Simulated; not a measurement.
VP$_{4}$Si$_{2}$: collinear spin orders tried at one geometry (relaxed with r²SCAN+D4), each a single point on a coarse k-mesh and not all checked for lower states; arrows give the direction of each atom's spin.

A (0 0 0 ↑ 0 0 0):
```yaml
crystal:
  lattice:
    - [3.47080, 0.00000, 0.00000]
    - [-1.73540, 3.00580, 0.00000]
    - [0.00000, 0.00000, 45.00000]
  atoms:
    - { symbol: P, position: [0.33333, 0.66667, 0.39820] }
    - { symbol: Si, position: [0.66667, 0.33333, 0.42043] }
    - { symbol: P, position: [0.66667, 0.33333, 0.46997] }
    - { symbol: V, position: [0.00000, 0.00000, 0.50000] }
    - { symbol: P, position: [0.66667, 0.33333, 0.53003] }
    - { symbol: Si, position: [0.66667, 0.33333, 0.57957] }
    - { symbol: P, position: [0.33333, 0.66667, 0.60180] }
```

B (0 0 0 ↑ 0 0 0 0 0 0 ↓ 0 0 0):
```yaml
crystal:
  lattice:
    - [3.47080, 0.00000, 0.00000]
    - [0.00000, 6.01160, 0.00000]
    - [0.00000, 0.00000, 45.00000]
  atoms:
    - { symbol: P, position: [0.50000, 0.16667, 0.39820] }
    - { symbol: Si, position: [0.00000, 0.33333, 0.42043] }
    - { symbol: P, position: [0.00000, 0.33333, 0.46997] }
    - { symbol: V, position: [0.00000, 0.00000, 0.50000] }
    - { symbol: P, position: [0.00000, 0.33333, 0.53003] }
    - { symbol: Si, position: [0.00000, 0.33333, 0.57957] }
    - { symbol: P, position: [0.50000, 0.16667, 0.60180] }
    - { symbol: P, position: [0.00000, 0.66667, 0.39820] }
    - { symbol: Si, position: [0.50000, 0.83333, 0.42043] }
    - { symbol: P, position: [0.50000, 0.83333, 0.46997] }
    - { symbol: V, position: [0.50000, 0.50000, 0.50000] }
    - { symbol: P, position: [0.50000, 0.83333, 0.53003] }
    - { symbol: Si, position: [0.50000, 0.83333, 0.57957] }
    - { symbol: P, position: [0.00000, 0.66667, 0.60180] }
```

Task: Put the candidates in order of energy, lowest first, for r²SCAN+D4 in a plane-wave PAW code.

Result: A (0 meV/atom), B (12 meV/atom)

Space group P-6m2 (MA2Z4 (prismatic core, outer Z over the empty site)-type). The layer was typed in or built on a layer type; whether it exists free-standing was not checked. Symmetry was held in the r²SCAN+D4 relaxation; its stability against distortions is not shown here. The runs shown start from the spins given; the last run of the workflow is ferromagnetic, chosen from 2 collinear starts compared on coarse meshes (ties went to the first, and starts can fall back to one state), not a proven ground state.

Potentials: the later of the program's two PAW sets.
